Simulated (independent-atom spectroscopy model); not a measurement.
## X-ray reflectivity of B₄C / InP

Simulated: specular X-ray reflectivity by Parratt recursion with Névot-Croce roughness and Henke factors; no beam divergence or background; θ is the grazing angle of incidence, not 2θ. Photon energy 8047.8 eV; layers from the top.

```
layer  density (g/cm³)  thickness (nm)  roughness of its top (nm)
  B₄C             2.45             3.1                       0.41
  InP             4.81       substrate                       0.58
```

```
θ (°)  log₁₀ R
  0.1    -0.01
 0.15    -0.02
  0.2    -0.04
 0.25    -0.08
  0.3    -0.35
 0.35    -1.09
  0.4    -1.58
 0.45    -1.98
  0.5    -2.35
 0.55    -2.71
  0.6    -3.10
 0.65    -3.53
  0.7    -4.05
 0.75    -4.74
  0.8    -5.04
 0.85    -4.61
  0.9    -4.33
 0.95    -4.18
    1    -4.09
 1.05    -4.04
  1.1    -4.03
 1.15    -4.03
  1.2    -4.06
 1.25    -4.10
  1.3    -4.14
 1.35    -4.21
  1.4    -4.28
 1.45    -4.36
  1.5    -4.44
 1.55    -4.54
  1.6    -4.65
 1.65    -4.76
  1.7    -4.89
 1.75    -5.02
  1.8    -5.17
 1.85    -5.33
  1.9    -5.49
 1.95    -5.66
    2    -5.84
 2.05    -6.01
  2.1    -6.15
 2.15    -6.26
  2.2    -6.33
 2.25    -6.35
  2.3    -6.35
 2.35    -6.34
  2.4    -6.34
 2.45    -6.34
  2.5    -6.35
 2.55    -6.37
  2.6    -6.40
 2.65    -6.44
  2.7    -6.48
 2.75    -6.54
  2.8    -6.60
 2.85    -6.67
  2.9    -6.75
 2.95    -6.84
    3    -6.92
 3.05    -7.02
```

The reflectivity stays below one half from 0.3° on. Away from its ends the grid shows 1 minimum deeper than 0.02 in log₁₀ R, and log₁₀ R is -7.0 at 3.05°.
